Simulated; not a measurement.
Monolayer Cu (flat triangular-type, P6/mmm in the vacuum cell, 1 atoms) under equal strain ε along x and y, atoms relaxed, PBE (plane waves, PAW). Strained cells keep size and symmetry, so buckling is not allowed; words on stability below refer to the unstrained layer.

```tsv
ε (%)	tension xx (N/m)
-4	-5.43
-2	-2.36
0	0.00
2	1.80
4	?
```

**Question.** Fit the shown tensions and predict the withheld one.

**Answer.** A parabola gives σ = 0.02 + 104.4ε + (-794)ε² N/m, whose slope estimates C11 + C12. At ε = 0.04 that is 2.93 N/m. The run itself gave 3.16 N/m.

The layer was typed in or built on a layer type; whether it exists free-standing was not checked. It is flat by the symmetry kept. The PBE relaxation kept the symmetry of its start; whether a distortion lowers the energy is not shown. The run is not spin-polarised.

Potentials: the later of the program's two PAW sets.
